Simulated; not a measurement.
According to DFT-r²SCAN with PAW potentials, RuSe2 in the cubic phase (Pa-3; Ru on 4a, Se on 8c) relaxes to a = 5.971 Å. Ru has 6 nearest neighbours from 2.49 Å (octahedral); Se has 4 nearest neighbours from 2.48 Å (tetrahedral). Its formation energy from the elements is -0.53 eV/atom, with no fitted shifts.

The Kohn–Sham gap is 0.50 eV (indirect). The valence maximum lies on the Γ–X line, 83 % of the way from Γ and the conduction minimum at Γ.

The first step of the workflow began from a Materials Project structure, measured or hypothetical; the Crystallography Open Database files this formula in space group No. 205, but the cells were not matched. Its standing as an ambient phase is unchecked. Symmetry was held in the r²SCAN relaxation; its stability against distortions is not shown here. No spin polarisation was allowed. The references are the lowest solids computed at this level, not always the standard phases. Scalar-relativistic: spin–orbit coupling is off unless named, which matters more the heavier the elements.

Potentials: the later of the program's two PAW sets.
